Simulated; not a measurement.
Mo$_{2}$NO$_{2}$:
```yaml
crystal:
  lattice:
    - [3.14346, 0.00000, 0.00000]
    - [-1.57173, 2.72232, 0.00000]
    - [0.00000, 0.00000, 35.00000]
  atoms:
    - { symbol: O, position: [0.33333, 0.66667, 0.44118] }
    - { symbol: Mo, position: [0.66667, 0.33333, 0.47038] }
    - { symbol: N, position: [0.00000, 0.00000, 0.50000] }
    - { symbol: Mo, position: [0.33333, 0.66667, 0.52962] }
    - { symbol: O, position: [0.66667, 0.33333, 0.55882] }
```
The run is spin-polarised, in the one order tried: ferromagnetic.
Free-standing layer in the xy plane with vacuum along z and no interaction between images.

Relaxed with r²SCAN+D4.

Task: All from plane-wave PAW r²SCAN+D4, unless another level is named. Give the Bader charges.

Result: O -1.12, Mo +1.89, N -1.54 e.

Task: What about the net moment?

Result: 0.06 μB per atom.

Space group P-3m1 (M2XT2 MXene (fcc sites)-type). The layer was typed in or built on a layer type; whether it exists free-standing was not checked. Symmetry was held in the r²SCAN+D4 relaxation; whether a distortion lowers the energy is not shown. The final state is ferromagnetic, the only order run, not a proven ground state. Other orbital occupations within this spin state were not tried. No Hubbard U is applied.

Potentials: the later of the program's two PAW sets.
